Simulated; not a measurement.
SiS$_{2}$ (SiS2 type, space group Ibam)

```
SiS2
1.0
   -3.18296     5.55665     2.79625
    3.18296    -5.55665     2.79625
    3.18296     5.55665    -2.79625
S Si
4 2
Direct
  0.89628   0.81848   0.71476
  0.39628   0.68152   0.07780
  0.60372   0.31848   0.92220
  0.10372   0.18152   0.28524
  0.75000   0.75000   0.00000
  0.25000   0.25000   0.00000
```

Scan: atom 1 (S, nearest neighbour Si at 2.149 Å; its periodic images, 5.6 Å or more away, move with it) is displaced towards the nearest neighbour, direction (0.538, 0.536, -0.651) in Cartesian axes, by s. The other atoms stay.

The numbers are results of PBE (plane waves to 420 eV, PAW, scalar-relativistic), not measurements. k mesh 6×6×6 (Γ-centred), Fermi-Dirac smearing 0.05 eV. The energy includes the smearing's −TS. F∥ is the force on the atom along that direction. F⊥ is the part of the force across the line. SiS2 was relaxed with its symmetry unable to fall. This is the chain structure of SiS2, but PBE without a dispersion correction barely binds the chains to each other: the relaxation swelled the cell from 24.9 to 33.0 Å³/atom, so the chains stand too far apart. ΔE is measured from the undisplaced structure.

```json
[
 {"s (Å)": "-0.430", "F∥ (eV/Å)": "3.274", "ΔE (meV/cell)": "886", "|F⊥| (eV/Å)": "1.345"},
 {"s (Å)": "-0.344", "F∥ (eV/Å)": "2.968", "ΔE (meV/cell)": "?", "|F⊥| (eV/Å)": "1.132"},
 {"s (Å)": "-0.258", "F∥ (eV/Å)": "?", "ΔE (meV/cell)": "379", "|F⊥| (eV/Å)": "0.884"},
 {"s (Å)": "-0.172", "F∥ (eV/Å)": "1.946", "ΔE (meV/cell)": "185", "|F⊥| (eV/Å)": "0.609"},
 {"s (Å)": "-0.086", "F∥ (eV/Å)": "1.129", "ΔE (meV/cell)": "51", "|F⊥| (eV/Å)": "0.311"},
 {"s (Å)": "0.000", "F∥ (eV/Å)": "0.000", "ΔE (meV/cell)": "0", "|F⊥| (eV/Å)": "0.000"},
 {"s (Å)": "0.086", "F∥ (eV/Å)": "-1.561", "ΔE (meV/cell)": "63", "|F⊥| (eV/Å)": "0.316"},
 {"s (Å)": "0.172", "F∥ (eV/Å)": "-3.726", "ΔE (meV/cell)": "286", "|F⊥| (eV/Å)": "0.631"},
 {"s (Å)": "0.258", "F∥ (eV/Å)": "-6.733", "ΔE (meV/cell)": "?", "|F⊥| (eV/Å)": "0.937"},
 {"s (Å)": "0.344", "F∥ (eV/Å)": "-10.912", "ΔE (meV/cell)": "1477", "|F⊥| (eV/Å)": "1.229"},
 {"s (Å)": "0.430", "F∥ (eV/Å)": "-16.721", "ΔE (meV/cell)": "2652", "|F⊥| (eV/Å)": "1.502"}
]
```

### Question
What belongs in the gaps?

### Answer

- -0.344, ΔE (meV/cell): 617
- -0.258, F∥ (eV/Å): 2.539
- 0.258, ΔE (meV/cell): 728

(A displaced cell: forces are minus the slopes of the energy, force constants its curvatures, and phonons follow from these.)
